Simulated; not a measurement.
ZnO:
```
CELL_PARAMETERS angstrom
      0.00000     2.13706     2.13706
      2.13706     0.00000     2.13706
      2.13706     2.13706     0.00000
ATOMIC_POSITIONS crystal
  Zn 0.50000 0.50000 0.50000
  O  0.00000 0.00000 0.00000
```

Relaxed with HSE06. Special points in fractions of this cell's reciprocal vectors: Γ (0.000, 0.000, 0.000); X (0.500, 0.000, 0.500); U (0.625, 0.250, 0.625); K (0.375, 0.375, 0.750); L (0.500, 0.500, 0.500); W (0.500, 0.250, 0.750).

**Question.** List the highest occupied band energies at these points for HSE06 in a plane-wave PAW code.

**Answer.** In eV from the valence-band maximum; about the four highest occupied levels (degenerate sets whole), none deeper than 8.9 eV; … stands for the empty levels, which are left out at every point; points with the same levels are listed once.

| k | below | above |
|---|---|---|
| Γ | -5.94 -5.94 -1.20 -1.20 -1.20 | … |
| X | -5.53 -5.53 -5.26 -2.77 -2.77 | … |
| U | -5.59 -4.26 -3.47 -1.53 | … |
| L | -5.65 -5.65 -4.37 0.00 0.00 | … |
| W | -5.38 -3.79 -3.79 -2.26 | … |

Space group Fm-3m (rock salt). This is a known high-pressure phase of the composition, computed here at zero pressure and temperature. Symmetry was held in the HSE06 relaxation; whether a distortion lowers the energy is not shown. The hybrid was solved on a coarse mesh, the path and, where they were found, the r²SCAN edge points; its band edges are the extreme levels among these.

Potentials: the later of the program's two PAW sets.
